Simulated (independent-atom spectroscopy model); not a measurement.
## X-ray fluorescence of Rb₂MnAgF₆

Material: Rb₂MnAgF₆, density 4.404 g/cm³ (from a DFT-relaxed cell). Simulated primary fluorescence of a thick homogeneous sample (Sherman equation, xraylib cascade cross sections); no secondary enhancement or detector response. Only a fixed set of main lines is modelled (Kα, Kβ; from Sc Lℓ, Lη, Lα, Lβ1-4,6,15, Lγ1-3; from Gd Mα and Mβ, which are rough), and Siegbahn partners within 80 eV are merged at their weighted mean. Lines under 1 keV or 0.3 % are left out.

Conditions: 20.216 keV photons, incidence 30°, take-off 60° from the surface.

```
energy (keV)  assignment  relative intensity  depth (μm)
       5.895    Mn Kα1,2                 1.8         7.0
       6.490    Mn Kβ1,3                0.30         8.7
      13.375    Rb Kα1,2               100.0          24
      14.958    Rb Kβ1,3                17.3          26
      15.185      Rb Kβ2                 2.0          27
```

The depth is the 1/e sampling depth of each line in this geometry.

No peak is listed for Ag, F: its lines are not excited, lie outside the range or fall under the cut.
